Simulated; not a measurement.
Input file:

```yaml
crystal:
  lattice:
    - [3.1710917804, 0.0, 0.0]
    - [0.0, 3.1710917804, 0.0]
    - [0.0, 0.0, 9.5132753413]
  atoms:
    - { symbol: Hf, position: [0.5, 0.5, 0.1666666667] }
    - { symbol: Co, position: [0.0, 0.0, 0.0] }
    - { symbol: Hf, position: [0.5, 0.5, 0.5] }
    - { symbol: Co, position: [0.0, 0.0, 0.3333333333] }
    - { symbol: Hf, position: [0.5, 0.5, 0.8333333333] }
    - { symbol: Pt, position: [0.0, 0.0, 0.6666666667] }
basis:
  ecutwfc: 420
kpoints:
  mp_grid: { grid: [12, 12, 4] }
hamiltonian:
  xc: pbesol
scf:
  occupations: { method: gaussian, width: 0.1 }
output:
  forces: true
  stress: true
  eigenvalues: true
  populations: true
  write_density: true
  write_potential: true
  elf: true
  volumetric_format: npy
relax:
  adjacent_minimum: "off"
  f_tol: 0.01
  max_steps: 45
  cell: { stress_tol: 0.05 }
```

Run as
```bash
dft run input.yaml --threads 2 --pin off --max-ram 5120MiB --backend cpu --events-out ev --progress --plain --runs-dir out
```

The calculation used DFT PBEsol, scalar-relativistic, plane waves, PAW.

Abridged output:

```
Pseudopotentials: kind: paw
Pseudopotential: Hf, paw, valence charge 26, recommended cutoff 420 eV (normal)
Pseudopotential: Co, paw, valence charge 17, recommended cutoff 420 eV (normal)
Pseudopotential: Pt, paw, valence charge 18, recommended cutoff 420 eV (normal)
Functional definition: PBEsol
Crystal: 6 atoms, lattice volume = 95.664 Å³
Basis set: ecut = 420 eV, 1879 PW (Γ), exchange–correlation on 48×48×128 points (8 copies of the dense FFT grid, shifted against one another)
Bands: 78, of which v1, the nominal top of the filled ones, is band 65 counted from 1 (64 counted from 0)
Symmetry: 16 space group operations
Space group: P4/mmm (ITA 123), of the structure as read, at distance tolerance 4.6e-5 Å
k-points: 84 of 576
Initial density: superposition of atomic densities (neutral atoms: chi_scale 0, normalization atom), corrected by the library's trained network
Initial wavefunctions: pseudopotential atomic-orbital guess
Functional: x = pbesol(κ = 0.804, μ = 0.12345679), c = pbesol(β = 0.046)
SCF iter   1: F=—  HF=-69366.982365 eV  |F-HF|=—  |Δ(HF+E_count)|=         —  Δρ=1.81e-2  dr2=3.45e-1  ethr=1.77e-3  ⟨swp⟩=5.4  Hψ=19638  notcnv=0  defer=28
SCF iter   2: F=—  HF=-69366.960298 eV  |F-HF|=—  |Δ(HF+E_count)|=   2.21e-2  Δρ=7.53e-3  dr2=9.53e-2  ethr=2.65e-4  ⟨swp⟩=1.8  Hψ=7757  notcnv=0  defer=46
SCF iter   3: F=—  HF=-69366.952939 eV  |F-HF|=—  |Δ(HF+E_count)|=   7.36e-3  Δρ=1.30e-3  dr2=6.69e-3  ethr=7.33e-5  ⟨swp⟩=1.9  Hψ=6801  notcnv=0  defer=46
SCF iter   4: F=—  HF=-69366.952378 eV  |F-HF|=—  |Δ(HF+E_count)|=   5.61e-4  Δρ=5.74e-4  dr2=1.01e-3  ethr=5.14e-6  ⟨swp⟩=2.0  Hψ=8053  notcnv=0  defer=46
SCF iter   5: F=—  HF=-69366.952117 eV  |F-HF|=—  |Δ(HF+E_count)|=   2.61e-4  Δρ=2.85e-4  dr2=1.64e-4  ethr=7.73e-7  ⟨swp⟩=2.1  Hψ=10120  notcnv=0  defer=46
SCF iter   6: F=—  HF=-69366.952108 eV  |F-HF|=—  |Δ(HF+E_count)|=   8.92e-6  Δρ=9.41e-5  dr2=1.71e-5  ethr=1.26e-7  ⟨swp⟩=2.5  Hψ=10686  notcnv=0  defer=46
SCF iter   7: F=—  HF=-69366.952004 eV  |F-HF|=—  |Δ(HF+E_count)|=   1.04e-4  Δρ=5.32e-5  dr2=2.06e-6  ethr=1.32e-8  ⟨swp⟩=2.2  Hψ=9870  notcnv=0  defer=69
SCF iter   8: F=—  HF=-69366.952004 eV  |F-HF|=—  |Δ(HF+E_count)|=   2.70e-7  Δρ=2.34e-5  dr2=5.63e-7  ethr=1.58e-9  ⟨swp⟩=2.1  Hψ=11625  notcnv=0  defer=69
SCF iter   9: F=-69366.952004 eV  HF=-69366.952004 eV  |F-HF|=1.16e-7  |Δ(HF+E_count)|=   1.31e-7  Δρ=7.12e-6  dr2=8.16e-8  ethr=7.69e-11  ⟨swp⟩=14.4  Hψ=52962  notcnv=0
SCF 1 converged in 9 iterations: F = -69366.952004 eV  dr2 = 8.16e-8
relax step   1: F+E_penalty+E_count = -69366.95200397 eV  Δ(F+E_penalty+E_count) = +0.000e0 eV  max|allowed force component| = 2.023e0 eV/Å  Δτ_max = 0.0000 Å  P = +2.834 GPa  Ω = 95.664 Å³  (9 SCF iters, dr2 threshold 1.00e-7 eV, accepted)
Crystal: 6 atoms, lattice volume = 97.694 Å³
Basis set: ecut = 420 eV, 1897 PW (Γ), exchange–correlation on 48×48×128 points (8 copies of the dense FFT grid, shifted against one another)
Initial density: handed on by an earlier stage of this run
Initial wavefunctions: those handed on with the density
SCF iter   1: F=—  HF=-69367.639596 eV  |F-HF|=—  |Δ(HF+E_count)|=         —  Δρ=4.82e-2  dr2=8.77e0  ethr=3.10e-3  ⟨swp⟩=5.4  Hψ=23582  notcnv=0  defer=31
SCF iter   2: F=—  HF=-69367.382072 eV  |F-HF|=—  |Δ(HF+E_count)|=   2.58e-1  Δρ=2.44e-2  dr2=4.03e0  ethr=3.10e-3  ⟨swp⟩=2.0  Hψ=8184  notcnv=0  defer=357
SCF iter   3: F=—  HF=-69367.164390 eV  |F-HF|=—  |Δ(HF+E_count)|=   2.18e-1  Δρ=5.35e-3  dr2=7.20e-2  ethr=3.10e-3  ⟨swp⟩=2.0  Hψ=6836  notcnv=0  defer=357
SCF iter   4: F=—  HF=-69367.162424 eV  |F-HF|=—  |Δ(HF+E_count)|=   1.97e-3  Δρ=3.37e-3  dr2=1.17e-2  ethr=5.54e-5  ⟨swp⟩=2.0  Hψ=11108  notcnv=0  defer=365
SCF iter   5: F=—  HF=-69367.154539 eV  |F-HF|=—  |Δ(HF+E_count)|=   7.89e-3  Δρ=9.56e-4  dr2=5.51e-3  ethr=9.02e-6  ⟨swp⟩=3.0  Hψ=11500  notcnv=0  defer=365
SCF iter   6: F=—  HF=-69367.153490 eV  |F-HF|=—  |Δ(HF+E_count)|=   1.05e-3  Δρ=4.74e-4  dr2=3.57e-4  ethr=4.24e-6  ⟨swp⟩=2.0  Hψ=7583  notcnv=0  defer=365
SCF iter   7: F=—  HF=-69367.153465 eV  |F-HF|=—  |Δ(HF+E_count)|=   2.50e-5  Δρ=1.63e-4  dr2=4.48e-5  ethr=2.74e-7  ⟨swp⟩=2.0  Hψ=11557  notcnv=0  defer=365
SCF iter   8: F=—  HF=-69367.153458 eV  |F-HF|=—  |Δ(HF+E_count)|=   7.15e-6  Δρ=1.02e-4  dr2=5.47e-6  ethr=3.44e-8  ⟨swp⟩=2.0  Hψ=10215  notcnv=0  defer=365
SCF iter   9: F=—  HF=-69367.153457 eV  |F-HF|=—  |Δ(HF+E_count)|=   1.79e-6  Δρ=3.57e-5  dr2=1.34e-6  ethr=4.21e-9  ⟨swp⟩=2.0  Hψ=11277  notcnv=0  defer=365
SCF iter  10: F=-69367.153456 eV  HF=-69367.153456 eV  |F-HF|=2.49e-7  |Δ(HF+E_count)|=   5.21e-7  Δρ=1.57e-5  dr2=1.30e-7  ethr=4.62e-10  ⟨swp⟩=14.7  Hψ=57726  notcnv=0
SCF 2 converged in 10 iterations: F = -69367.153456 eV  dr2 = 1.30e-7
relax step   2: F+E_penalty+E_count = -69367.15345575 eV  Δ(F+E_penalty+E_count) = -2.015e-1 eV  max|allowed force component| = 8.375e-1 eV/Å  Δτ_max = 0.1949 Å  P = -3.172 GPa  Ω = 97.694 Å³  energy of the carried Pulay correction = -1.163e-3 eV  (10 SCF iters, dr2 threshold 6.00e-7 eV, accepted)
Crystal: 6 atoms, lattice volume = 95.854 Å³
Basis set: ecut = 420 eV, 1881 PW (Γ), exchange–correlation on 48×48×128 points (8 copies of the dense FFT grid, shifted against one another)
SCF iter   1: F=—  HF=-69367.264590 eV  |F-HF|=—  |Δ(HF+E_count)|=         —  Δρ=2.02e-2  dr2=6.59e-1  ethr=5.05e-4  ⟨swp⟩=1.3  Hψ=30158  notcnv=0  defer=1
SCF iter   2: F=—  HF=-69367.245743 eV  |F-HF|=—  |Δ(HF+E_count)|=   1.88e-2  Δρ=8.95e-3  dr2=1.91e-1  ethr=5.05e-4  ⟨swp⟩=1.0  Hψ=6552  notcnv=0
SCF iter   3: F=—  HF=-69367.237094 eV  |F-HF|=—  |Δ(HF+E_count)|=   8.65e-3  Δρ=1.58e-3  dr2=1.12e-2  ethr=1.47e-4  ⟨swp⟩=1.4  Hψ=6593  notcnv=0
SCF iter   4: F=—  HF=-69367.236701 eV  |F-HF|=—  |Δ(HF+E_count)|=   3.93e-4  Δρ=6.97e-4  dr2=3.38e-4  ethr=8.60e-6  ⟨swp⟩=2.0  Hψ=7483  notcnv=0
SCF iter   5: F=—  HF=-69367.236527 eV  |F-HF|=—  |Δ(HF+E_count)|=   1.74e-4  Δρ=2.93e-4  dr2=9.63e-5  ethr=2.60e-7  ⟨swp⟩=3.0  Hψ=11965  notcnv=0
SCF iter   6: F=—  HF=-69367.236445 eV  |F-HF|=—  |Δ(HF+E_count)|=   8.18e-5  Δρ=1.08e-4  dr2=2.23e-5  ethr=7.41e-8  ⟨swp⟩=2.0  Hψ=11322  notcnv=0
SCF iter   7: F=—  HF=-69367.236446 eV  |F-HF|=—  |Δ(HF+E_count)|=   1.55e-7  Δρ=4.65e-5  dr2=1.67e-6  ethr=1.71e-8  ⟨swp⟩=2.1  Hψ=9266  notcnv=0
SCF iter   8: F=-69367.236445 eV  HF=-69367.236445 eV  |F-HF|=5.17e-7  |Δ(HF+E_count)|=   3.78e-7  Δρ=2.01e-5  dr2=3.93e-7  ethr=4.62e-10  ⟨swp⟩=10.7  Hψ=58949  notcnv=0
SCF 3 converged in 8 iterations: F = -69367.236445 eV  dr2 = 3.93e-7
relax step   3: F+E_penalty+E_count = -69367.23644470 eV  Δ(F+E_penalty+E_count) = -8.299e-2 eV  max|allowed force component| = 1.173e-1 eV/Å  Δτ_max = 0.0426 Å  P = +0.287 GPa  Ω = 95.854 Å³  energy of the carried Pulay correction = -1.099e-4 eV  (8 SCF iters, dr2 threshold 6.00e-7 eV, accepted)
Crystal: 6 atoms, lattice volume = 96.062 Å³
Basis set: ecut = 420 eV, 1865 PW (Γ), exchange–correlation on 48×48×128 points (8 copies of the dense FFT grid, shifted against one another)
SCF iter   1: F=—  HF=-69367.245006 eV  |F-HF|=—  |Δ(HF+E_count)|=         —  Δρ=6.92e-3  dr2=1.22e-1  ethr=9.31e-5  ⟨swp⟩=1.2  Hψ=20313  notcnv=0
SCF iter   2: F=—  HF=-69367.242021 eV  |F-HF|=—  |Δ(HF+E_count)|=   2.98e-3  Δρ=3.09e-3  dr2=3.82e-2  ethr=9.31e-5  ⟨swp⟩=1.0  Hψ=6552  notcnv=0
SCF iter   3: F=—  HF=-69367.240409 eV  |F-HF|=—  |Δ(HF+E_count)|=   1.61e-3  Δρ=6.31e-4  dr2=1.76e-3  ethr=2.94e-5  ⟨swp⟩=1.0  Hψ=6552  notcnv=0
SCF iter   4: F=—  HF=-69367.240337 eV  |F-HF|=—  |Δ(HF+E_count)|=   7.20e-5  Δρ=3.23e-4  dr2=8.64e-5  ethr=1.35e-6  ⟨swp⟩=2.6  Hψ=11248  notcnv=0
SCF iter   5: F=—  HF=-69367.240207 eV  |F-HF|=—  |Δ(HF+E_count)|=   1.29e-4  Δρ=1.36e-4  dr2=2.00e-5  ethr=6.65e-8  ⟨swp⟩=3.0  Hψ=12201  notcnv=0
SCF iter   6: F=—  HF=-69367.240203 eV  |F-HF|=—  |Δ(HF+E_count)|=   4.63e-6  Δρ=4.38e-5  dr2=3.28e-6  ethr=1.54e-8  ⟨swp⟩=2.5  Hψ=11100  notcnv=0
SCF iter   7: F=-69367.240203 eV  HF=-69367.240203 eV  |F-HF|=2.31e-7  |Δ(HF+E_count)|=   5.73e-9  Δρ=1.92e-5  dr2=2.99e-7  ethr=4.62e-10  ⟨swp⟩=10.6  Hψ=53596  notcnv=0
SCF 4 converged in 7 iterations: F = -69367.240203 eV  dr2 = 2.99e-7
  Residual-converged pass: ⟨swp⟩=1.0  Hψ=6888  notcnv=0  max |occ|·‖R‖ = 7.1e-9 eV (tolerance 1.0e-8 eV) dr2=2.99e-7  dr2_onsite=1.16e-7  max |Δocc| = 8.1e-11
relax step   4: F+E_penalty+E_count = -69367.24020261 eV  Δ(F+E_penalty+E_count) = -3.758e-3 eV  max|allowed force component| = 5.990e-2 eV/Å  Δτ_max = 0.0124 Å  P = -0.132 GPa  Ω = 96.062 Å³  energy of the carried Pulay correction = -2.301e-4 eV  (7 SCF iters, dr2 threshold 6.00e-7 eV, accepted)
Crystal: 6 atoms, lattice volume = 95.824 Å³
Basis set: ecut = 420 eV, 1873 PW (Γ), exchange–correlation on 48×48×128 points (8 copies of the dense FFT grid, shifted against one another)
SCF iter   1: F=—  HF=-69367.244018 eV  |F-HF|=—  |Δ(HF+E_count)|=         —  Δρ=2.69e-3  dr2=3.14e-2  ethr=2.52e-5  ⟨swp⟩=2.2  Hψ=25993  notcnv=0
SCF iter   2: F=—  HF=-69367.242695 eV  |F-HF|=—  |Δ(HF+E_count)|=   1.32e-3  Δρ=1.39e-3  dr2=1.26e-2  ethr=2.41e-5  ⟨swp⟩=1.0  Hψ=6552  notcnv=0
SCF iter   3: F=—  HF=-69367.241958 eV  |F-HF|=—  |Δ(HF+E_count)|=   7.37e-4  Δρ=2.85e-4  dr2=3.38e-4  ethr=9.72e-6  ⟨swp⟩=1.0  Hψ=6552  notcnv=0
SCF iter   4: F=—  HF=-69367.241911 eV  |F-HF|=—  |Δ(HF+E_count)|=   4.70e-5  Δρ=1.93e-4  dr2=3.97e-5  ethr=2.60e-7  ⟨swp⟩=2.0  Hψ=10623  notcnv=0
SCF iter   5: F=—  HF=-69367.241896 eV  |F-HF|=—  |Δ(HF+E_count)|=   1.46e-5  Δρ=7.56e-5  dr2=6.02e-6  ethr=3.05e-8  ⟨swp⟩=2.2  Hψ=10323  notcnv=0
SCF iter   6: F=—  HF=-69367.241896 eV  |F-HF|=—  |Δ(HF+E_count)|=   1.66e-7  Δρ=2.67e-5  dr2=5.96e-7  ethr=4.63e-9  ⟨swp⟩=2.0  Hψ=10404  notcnv=0
SCF iter   7: F=-69367.241896 eV  HF=-69367.241896 eV  |F-HF|=6.72e-8  |Δ(HF+E_count)|=   1.73e-7  Δρ=5.41e-6  dr2=5.19e-8  ethr=1.73e-10  ⟨swp⟩=9.1  Hψ=47119  notcnv=0
SCF 5 converged in 7 iterations: F = -69367.241896 eV  dr2 = 5.19e-8
relax step   5: F+E_penalty+E_count = -69367.24189592 eV  Δ(F+E_penalty+E_count) = -1.693e-3 eV  max|allowed force component| = 5.579e-2 eV/Å  Δτ_max = 0.0169 Å  P = +0.213 GPa  Ω = 95.824 Å³  energy of the carried Pulay correction = -9.262e-5 eV  (7 SCF iters, dr2 threshold 2.24e-7 eV, accepted)
Crystal: 6 atoms, lattice volume = 95.914 Å³
Basis set: ecut = 420 eV, 1889 PW (Γ), exchange–correlation on 48×48×128 points (8 copies of the dense FFT grid, shifted against one another)
SCF iter   1: F=—  HF=-69367.242345 eV  |F-HF|=—  |Δ(HF+E_count)|=         —  Δρ=1.32e-3  dr2=5.07e-3  ethr=3.96e-6  ⟨swp⟩=1.3  Hψ=19296  notcnv=0
SCF iter   2: F=—  HF=-69367.242239 eV  |F-HF|=—  |Δ(HF+E_count)|=   1.06e-4  Δρ=6.04e-4  dr2=1.67e-3  ethr=3.90e-6  ⟨swp⟩=1.0  Hψ=6552  notcnv=0
SCF iter   3: F=—  HF=-69367.242176 eV  |F-HF|=—  |Δ(HF+E_count)|=   6.31e-5  Δρ=1.09e-4  dr2=7.49e-5  ethr=1.29e-6  ⟨swp⟩=1.0  Hψ=6552  notcnv=0
SCF iter   4: F=—  HF=-69367.242181 eV  |F-HF|=—  |Δ(HF+E_count)|=   4.42e-6  Δρ=6.34e-5  dr2=3.83e-6  ethr=5.76e-8  ⟨swp⟩=2.0  Hψ=8965  notcnv=0
SCF iter   5: F=—  HF=-69367.242177 eV  |F-HF|=—  |Δ(HF+E_count)|=   4.13e-6  Δρ=2.27e-5  dr2=5.19e-7  ethr=2.95e-9  ⟨swp⟩=2.6  Hψ=11864  notcnv=0
SCF iter   6: F=-69367.242176 eV  HF=-69367.242176 eV  |F-HF|=7.80e-8  |Δ(HF+E_count)|=   1.20e-7  Δρ=7.75e-6  dr2=1.03e-7  ethr=1.50e-10  ⟨swp⟩=9.4  Hψ=48331  notcnv=0
SCF 6 converged in 6 iterations: F = -69367.242176 eV  dr2 = 1.03e-7
relax step   6: F+E_penalty+E_count = -69367.24217639 eV  Δ(F+E_penalty+E_count) = -2.805e-4 eV  max|allowed force component| = 1.972e-2 eV/Å  Δτ_max = 0.0038 Å  P = -0.005 GPa  Ω = 95.914 Å³  energy of the carried Pulay correction = -1.448e-4 eV  (6 SCF iters, dr2 threshold 1.95e-7 eV, accepted)
Crystal: 6 atoms, lattice volume = 95.908 Å³
SCF iter   1: F=—  HF=-69367.242300 eV  |F-HF|=—  |Δ(HF+E_count)|=         —  Δρ=7.94e-4  dr2=2.38e-3  ethr=1.86e-6  ⟨swp⟩=2.0  Hψ=19564  notcnv=0
SCF iter   2: F=—  HF=-69367.242256 eV  |F-HF|=—  |Δ(HF+E_count)|=   4.32e-5  Δρ=3.66e-4  dr2=7.86e-4  ethr=1.83e-6  ⟨swp⟩=1.0  Hψ=6552  notcnv=0
SCF iter   3: F=—  HF=-69367.242219 eV  |F-HF|=—  |Δ(HF+E_count)|=   3.78e-5  Δρ=8.11e-5  dr2=3.41e-5  ethr=6.05e-7  ⟨swp⟩=1.0  Hψ=6552  notcnv=0
SCF iter   4: F=—  HF=-69367.242227 eV  |F-HF|=—  |Δ(HF+E_count)|=   7.97e-6  Δρ=4.33e-5  dr2=1.37e-6  ethr=2.63e-8  ⟨swp⟩=2.1  Hψ=8601  notcnv=0
SCF iter   5: F=—  HF=-69367.242239 eV  |F-HF|=—  |Δ(HF+E_count)|=   1.29e-5  Δρ=1.44e-5  dr2=2.20e-7  ethr=1.06e-9  ⟨swp⟩=2.7  Hψ=12027  notcnv=0
SCF iter   6: F=—  HF=-69367.242239 eV  |F-HF|=—  |Δ(HF+E_count)|=   7.95e-8  Δρ=5.53e-6  dr2=3.79e-8  ethr=1.69e-10  ⟨swp⟩=2.3  Hψ=11366  notcnv=0
SCF iter   7: F=-69367.242239 eV  HF=-69367.242239 eV  |F-HF|=3.96e-9  |Δ(HF+E_count)|=  9.17e-10  Δρ=2.33e-6  dr2=4.97e-9  ethr=1.87e-11  ⟨swp⟩=8.0  Hψ=42725  notcnv=0
SCF 7 converged in 7 iterations: F = -69367.242239 eV  dr2 = 4.97e-9
relax step   7: F+E_penalty+E_count = -69367.24223935 eV  Δ(F+E_penalty+E_count) = -6.296e-5 eV  max|allowed force component| = 7.249e-3 eV/Å  Δτ_max = 0.0018 Å  P = -0.019 GPa  Ω = 95.908 Å³  energy of the carried Pulay correction = -1.409e-4 eV  (7 SCF iters, dr2 threshold 2.43e-8 eV, accepted)
Basis set: ecut = 420 eV, 1889 PW (Γ), exchange–correlation on 48×48×144 points (8 copies of the dense FFT grid, shifted against one another)
Initial wavefunctions: pseudopotential atomic-orbital guess (no wavefunctions were taken with the density)
SCF iter   1: F=—  HF=-69367.242677 eV  |F-HF|=—  |Δ(HF+E_count)|=         —  Δρ=2.88e-4  dr2=2.59e-6  ethr=2.46e-8  ⟨swp⟩=4.2  Hψ=41461  notcnv=0
SCF iter   2: F=—  HF=-69367.242648 eV  |F-HF|=—  |Δ(HF+E_count)|=   2.89e-5  Δρ=1.49e-4  dr2=1.17e-6  ethr=1.99e-9  ⟨swp⟩=1.8  Hψ=7799  notcnv=0
SCF iter   3: F=—  HF=-69367.242651 eV  |F-HF|=—  |Δ(HF+E_count)|=   3.43e-6  Δρ=8.96e-6  dr2=1.76e-8  ethr=9.01e-10  ⟨swp⟩=1.9  Hψ=7141  notcnv=0
SCF iter   4: F=—  HF=-69367.242651 eV  |F-HF|=—  |Δ(HF+E_count)|=   1.45e-8  Δρ=3.91e-6  dr2=8.78e-9  ethr=1.35e-11  ⟨swp⟩=2.1  Hψ=12029  notcnv=0
SCF iter   5: F=—  HF=-69367.242651 eV  |F-HF|=—  |Δ(HF+E_count)|=   2.33e-9  Δρ=2.11e-6  dr2=4.55e-9  ethr=6.75e-12  ⟨swp⟩=2.0  Hψ=9964  notcnv=0
SCF iter   6: F=—  HF=-69367.242651 eV  |F-HF|=—  |Δ(HF+E_count)|=   1.11e-9  Δρ=7.10e-7  dr2=5.06e-10  ethr=3.50e-12  ⟨swp⟩=2.0  Hψ=9072  notcnv=0
SCF iter   7: F=-69367.242651 eV  HF=-69367.242651 eV  |F-HF|=2.91e-11  |Δ(HF+E_count)|=    0.00e0  Δρ=1.52e-7  dr2=3.14e-11  ethr=1.00e-12  ⟨swp⟩=5.9  Hψ=36253  notcnv=0
SCF 8 converged in 7 iterations: F = -69367.242651 eV  dr2 = 3.14e-11
SCF converged after 7 iterations
Free energy (F): -69367.242651 eV
Harris-Foulkes:  -69367.242651 eV  (|F-HF|=2.91e-11)
Internal energy: -69367.209092 eV  (E = F + TS)
E sigma→0 (E₀):  -69367.225871 eV
Entropy (-TS):   -0.033559 eV (-5.593 meV/atom)
Fermi energy:    21.997459 eV
--- Per-component energies (eV) ---
  E_band       = -269.255589
  E_kinetic    = 2833.039335
  E_local      = -21582.554896  (includes V_loc(G=0)·N_el)
  E_nonlocal   = -2599.534921
  E_hartree    = 9808.996452
  E_xc         = -1474.227755
  E_vxc        = -1516.042588  (∫ρ·V_xc dr)
  E_paw        = -32709.740302  (= ΣΔE_a)
  E_vpaw       = 2977.844306  (= ΣTr[D̂ρ^β])
  E_aug_tail   = 0.000362  (compensation charges beyond the density's cutoff)
  E_ewald      = -23647.604460
  E_core_change = 4.417094  (= ΣΔE_core)
  E_smearing   = -0.033559  (= −TS)
--- Forces (eV/Å), atoms counted from 1 ---
  atom   1  Hf     0.00000000     0.00000000     0.00000000
  atom   2  Co     0.00000000     0.00000000    -0.00169655
  atom   3  Hf     0.00000000     0.00000000    -0.00704636
  atom   4  Co     0.00000000     0.00000000     0.00169655
  atom   5  Hf     0.00000000     0.00000000     0.00704636
  atom   6  Pt     0.00000000     0.00000000     0.00000000
--- Stress (GPa, compression-positive) ---
       -0.021228       0.000000       0.000000
        0.000000      -0.021228       0.000000
        0.000000       0.000000       0.000249
  P = ⅓ Tr σ = -0.0141 GPa (-0.141 kbar)
--- Band table (eV; the first three rows and the last of 84) ---
  k-point 0: bands = ["-76.9264", "-72.4707", "-72.4702", "-40.0767", "-40.0754", "-39.7351", "-35.9083", "-35.9045", "-35.9045", "-35.9037", "-35.9037", "-35.9022", "-31.1213", "-31.0833", "-31.0833", "-8.8823", "-8.8609", "-8.5444", "-8.5444", "-8.5438", "-8.5438", "-8.3995", "-8.2159", "-8.2159", "9.9625", "9.9655", "9.9713", "9.9756", "9.9795", "9.9795", "9.9810", "9.9810", "10.0011", "10.0037", "10.0037", "10.0057", "10.0073", "10.0073", "10.3068", "10.3078", "10.3254", "10.3254", "10.3424", "10.3449", "10.3449", "13.1584", "15.1661", "15.6086", "16.4771", "16.4793", "18.3979", "18.4866", "18.6371", "18.6371", "18.7855", "19.0627", "19.3818", "20.5879", "20.5879", "20.6312", "20.6312",  ...
  k-point 1: bands = ["-76.9264", "-72.4707", "-72.4702", "-40.0766", "-40.0755", "-39.7351", "-35.9083", "-35.9045", "-35.9045", "-35.9037", "-35.9037", "-35.9021", "-31.1213", "-31.0833", "-31.0833", "-8.9280", "-8.8065", "-8.5445", "-8.5445", "-8.5437", "-8.5437", "-8.4082", "-8.2159", "-8.2159", "9.9624", "9.9654", "9.9714", "9.9758", "9.9795", "9.9795", "9.9810", "9.9810", "10.0011", "10.0038", "10.0038", "10.0057", "10.0072", "10.0072", "10.3068", "10.3077", "10.3254", "10.3254", "10.3424", "10.3449", "10.3449", "13.2679", "14.5932", "16.1198", "16.4807", "16.6500", "18.3450", "18.4014", "18.5908", "18.6378", "18.6378", "19.2072", "19.3822", "20.5931", "20.5931", "20.6284", "20.6284",  ...
  k-point 2: bands = ["-76.9264", "-72.4707", "-72.4702", "-40.0765", "-40.0756", "-39.7351", "-35.9083", "-35.9045", "-35.9045", "-35.9037", "-35.9037", "-35.9021", "-31.1213", "-31.0833", "-31.0833", "-8.9489", "-8.7763", "-8.5446", "-8.5446", "-8.5437", "-8.5437", "-8.4177", "-8.2159", "-8.2159", "9.9623", "9.9653", "9.9715", "9.9759", "9.9795", "9.9795", "9.9810", "9.9810", "10.0010", "10.0040", "10.0040", "10.0057", "10.0070", "10.0070", "10.3068", "10.3076", "10.3254", "10.3254", "10.3424", "10.3449", "10.3449", "13.4324", "14.2068", "16.2714", "16.4844", "17.0444", "18.1614", "18.3367", "18.4140", "18.6385", "18.6385", "19.3413", "19.3826", "20.5995", "20.5995", "20.6245", "20.6245",  ...
  k-point 83: bands = ["-76.9229", "-72.4693", "-72.4688", "-40.0275", "-40.0258", "-39.6847", "-35.9171", "-35.9171", "-35.9161", "-35.9161", "-35.9090", "-35.9006", "-31.1413", "-31.1413", "-31.1115", "-8.9789", "-8.9789", "-8.9741", "-8.9741", "-8.8221", "-8.6746", "-8.6522", "-8.6522", "-8.3170", "9.9634", "9.9634", "9.9657", "9.9657", "9.9769", "9.9854", "9.9963", "9.9983", "9.9983", "10.0019", "10.0019", "10.0047", "10.0170", "10.0177", "10.3056", "10.3056", "10.3207", "10.3369", "10.3435", "10.3435", "10.3562", "16.2851", "16.5526", "17.1272", "17.1272", "17.5604", "18.4983", "19.3462", "19.5029", "19.5029", "19.6756", "19.6756", "19.6761", "19.8740", "19.8740", "20.5433", "20.9739",  ...
--- Relaxed structure (7 steps of the walk, 7 accepted, 1 SCFs on fresh bases) ---
  F+E_penalty+E_count = -69367.24265125 eV   max|allowed force component| = 7.046e-3 eV/Å   (the final SCF, on the basis selected at the relaxed cell)
  cell:  # Å, volume = 95.9076 Å³
    - [3.13178604, 0.0, 0.0]
    - [0.0, 3.13178604, 0.0]
    - [0.0, 0.0, 9.77842272]
  atoms:
    - { symbol: Hf, position: [0.5, 0.5, 0.16666666] }
    - { symbol: Co, position: [0.0, 0.0, 0.00937348] }
    - { symbol: Hf, position: [0.5, 0.5, 0.48348466] }
    - { symbol: Co, position: [0.0, 0.0, 0.32395985] }
    - { symbol: Hf, position: [0.5, 0.5, 0.84984866] }
    - { symbol: Pt, position: [0.0, 0.0, 0.66666666] }
--- Löwdin populations: 6 sites ---
  site symbol q [e]
     0     Hf     26.0073
     1     Co     16.7479
     2     Hf     25.9657
     3     Co     16.7479
     4     Hf     25.9657
     5     Pt     17.8384
  spilling = 0.005592 (of n_electrons = 130.000000)
```

The relaxation met its thresholds.

The run took 3.4 min on 2 threads of Intel(R) Xeon(R) Platinum 8488C (Sapphire Rapids), with other jobs on the host, peak memory 0.83 GiB.

Spin–orbit coupling is left out, which can shift energies with elements as heavy as these. Spin polarisation was left out, and a magnetic state may lie lower.